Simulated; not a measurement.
Values for one crystal, relaxed and computed with HSE06 in a plane-wave PAW code; other levels are named.

| Property | Value |
|---|---|
| Volume per atom | 21.15 Å³ |
| Band gap | 3.30 eV (direct) |
| Conduction-band minimum | at X (3 equivalent valleys) |
| Valence-band maximum | at X |
| Bulk modulus (Birch–Murnaghan fit) | 75.4 GPa |
| Pressure derivative B′ | 4.6 |

Question: Which compound is it?
(A) AlN, NiAs type
(B) BaS, rock salt
(C) ZnO, wurtzite
(D) BaO, rock salt

Answer: D, BaO, rock salt

Space group Fm-3m (rock salt). The HSE06 relaxation kept the symmetry of its start. The hybrid was solved on a coarse mesh, the path and, where they were found, the r²SCAN edge points; its band edges are the extreme levels among these. Scalar-relativistic: spin–orbit coupling is off unless named, which matters more the heavier the elements.

Potentials: the later of the program's two PAW sets.
